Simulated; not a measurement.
The relaxed structure here is a generated cell of Ni: the first start was made by a random draw of sites in a space group, and the end was not matched to a known phase here, so it may be hypothetical. Known forms of Ni include space group No. 225.

One stationary structure of Ni. Calculation: r2SCAN (plane waves to 500 eV, PAW, scalar-relativistic).

```
CELL_PARAMETERS angstrom
      3.35616     0.00000     0.00000
      0.00000     3.35616     0.00000
      0.00000     0.00000     3.35616
ATOMIC_POSITIONS crystal
  Ni 0.00000 0.50000 0.50000
  Ni 0.50000 0.00000 0.50000
  Ni 0.50000 0.50000 0.00000
```

Question: Determine the symmetry and give the standard cell with its independent sites.

Answer: Space group Pm-3m (No. 221); a = b = c = 3.356 Å, α = β = γ = 90.00°

```csv
atom,site,symmetry,x,y,z
Ni,3c,4/mm.m,0.0000,0.5000,0.5000
```

Question: Give the shortest distances between elements (the closest pairs, up to four, under 3.6 Å).

Answer: Ni–Ni 2.37 Å.

| Quantity | Value |
|---|---|
| Volume per atom | 12.60 Å³ |
| Band gap | zero (metallic) |
| Density of states at the Fermi level | about 1.2 states/eV/atom (0.05 eV Fermi–Dirac broadening, 14×14×14 k-mesh) |
| Magnetic moment | net 0.81 μB/atom, ferromagnetic |

Spin state reached: ferromagnetic (net 0.81 μB/atom), from parallel starting moments; other spin orders were not run from this start. r2SCAN tends to overstate moments in metals.

The run could not lose the symmetry of its start: the end is stationary, and may be a saddle point rather than a minimum.

All atoms sit on sites fixed by symmetry, so only the cell could relax.
